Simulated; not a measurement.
Li (9R (Sm type)) was relaxed and computed twice (plane waves, PAW), once with LDA and once with r²SCAN.

|  | run 1 | run 2 |
|---|---|---|
| cell | a = b = 2.993 Å, c = 21.984 Å, α = β = 90.00°, γ = 120.00° | a = 3.095 Å, b = 3.095 Å, c = 22.771 Å, α = 90.00°, β = 90.00°, γ = 120.00° |

Q: Which run used which functional?

A: Run 1 is LDA, run 2 is r²SCAN.

Not the usual ambient phase: Li, 9R (Sm type). All cells were relaxed under the symmetry of their starts (and spin orders); stability against distortions was not tested throughout.

Potentials: the later of the program's two PAW sets.

The program is a plane-wave DFT code.
